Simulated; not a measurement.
Pd:
```xyz
1
Lattice="2.5971 0.0000 0.0000 -1.2986 2.2492 0.0000 0.0000 0.0000 26.0000" Properties=species:S:1:pos:R:3 pbc="T T F"
Pd     0.0000     0.0000    13.0000
```
The run is spin-polarised and ferromagnetic, with a small moment of 0.23 μB per cell at a Gaussian smearing of 0.1 eV. The moment is sensitive to such settings: at 0.05 eV, on a coarser k-mesh and a nearly equal cell, it is 0.32 μB.
The layer is periodic in x and y and isolated along z.

Relaxed with r²SCAN+D4.

Q: All from DFT-r²SCAN+D4 with PAW potentials, unless another level is named. Give the electronic character.

A: metallic.

Q: And the work function?

A: 6.11 eV.

Space group P6/mmm (flat triangular-type). The layer was typed in or built on a layer type; whether it exists free-standing was not checked. It is flat by the symmetry kept. Symmetry was held in the r²SCAN+D4 relaxation; its stability against distortions is not shown here. The final state is ferromagnetic, the only order run, not a proven ground state. The cell computed holds one magnetic atom, so no antiferromagnetic order was within reach. Other orbital occupations within this spin state were not tried. The pairwise dispersion correction was not fitted to metals.

Potentials: the later of the program's two PAW sets.
